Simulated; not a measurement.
The end point of a relaxation of W2C. Space group Pnnm (No. 58), AFLOW prototype AB2_oP6_58_a_g (as in Fe2C). Calculation: PBEsol (plane waves to 420 eV, PAW, scalar-relativistic).

```cif
data_C2W4
_chemical_formula_sum 'W4 C2'
_space_group_name_H-M_alt 'P 1'
_space_group_IT_number 1
_cell_length_a 4.67731
_cell_length_b 5.24037
_cell_length_c 3.00841
_cell_angle_alpha 90.000
_cell_angle_beta 90.000
_cell_angle_gamma 90.000
loop_
_space_group_symop_operation_xyz
  'x, y, z'
loop_
_atom_site_label
_atom_site_type_symbol
_atom_site_fract_x
_atom_site_fract_y
_atom_site_fract_z
_atom_site_occupancy
W1 W 0.74106 0.65843 0.50000 1
W2 W 0.24106 0.84157 0.00000 1
W3 W 0.25894 0.34157 0.50000 1
W4 W 0.75894 0.15843 0.00000 1
C1 C 0.50000 0.00000 0.50000 1
C2 C 0.00000 0.50000 0.00000 1
```

- Volume per atom: 12.29 Å³
- Band gap: zero (metallic)
- Density of states at the Fermi level: about 0.46 states/eV/atom (0.05 eV Fermi–Dirac broadening, 10×9×15 k-mesh)
- Shortest distances: C–W 2.10 Å; W–W 2.80 Å; C–C 3.01 Å
- k-mesh: 10×9×15

Band energies at high-symmetry points (eV from the Fermi level; labels of this space group; no spin-orbit coupling), from −5 eV up to 1.4 eV:

```csv
point,energies
Γ,-4.88 -4.75 -3.38 -1.93 -1.64 -1.62 -1.42 -1.26 -1.02 -0.84 -0.60 -0.14
X,-4.01 -4.01 -3.05 -3.05 -1.70 -1.70 -0.98 -0.98 1.10 1.10
S,-3.96 -3.96 -3.56 -3.56 -2.51 -2.51 -0.80 -0.80 0.19 0.19 1.32 1.32
Y,-4.60 -4.60 -3.26 -3.26 -2.08 -2.08 -0.43 -0.43 0.43 0.43 0.44 0.44
Z,-4.33 -4.33 -4.14 -4.14 -2.72 -2.72 1.20 1.20 1.42 1.42
U,-4.89 -4.89 -3.45 -3.45 -3.16 -3.16 -2.71 -2.71 -1.24 -1.24 -0.60 -0.60
R,-3.79 -3.79 -3.79 -3.79 -1.11 -1.11 -0.44 -0.44 0.95 0.95
T,-4.40 -4.40 -3.53 -3.53 -2.93 -2.93
```

No spin polarisation in the result.

It was reached from a disturbed copy of a P4/nmm (No. 129) cell, against which it lies -0.99 eV/atom.

The first start was generated by placing the elements on the sites of a structure type. Materials Project lists a structure of W2C in the same space group, Pnnm (No. 58); the sites were not compared with it, nor with measured phases.
